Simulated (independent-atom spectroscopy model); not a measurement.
# Angle-resolved photoemission from 16 nm InSb on Si

Model calculation of the angle-resolved photoelectron peak ratio of a uniform film on a substrate, with effective attenuation lengths from TPP-2M inelastic mean free paths (nominal band gaps) corrected for elastic scattering by the single-scattering albedo, Dirac-Hartree-Slater cross sections, magic-angle geometry in the dipole approximation. Angles are from the surface normal. Film InSb (5.71 g/cm³) on Si (2.33 g/cm³), photon energy 5414.7 eV, peaks Sb 2p3/2 (film) and Si 1s (substrate).

Attenuation lengths: 2.45 nm for the film peak in the film, 6.03 nm for the substrate peak in the film and 6.42 nm in the substrate.

The ratio is R = R∞·[1 − exp(−d/(L_f cos θ))]/exp(−d/(L_s cos θ)), with L_f and L_s the first two lengths and R∞ = 0.7969 the ratio of the bulk signals, which holds the third.

| emission angle (°) | film/substrate ratio |
| --- | --- |
| 0 | 11.3 |
| 10 | 11.8 |
| 20 | 13.4 |
| 30 | 17.0 |
| 40 | 25.4 |
| 45 | 33.9 |
| 50 | 49.3 |
| 55 | 81.1 |
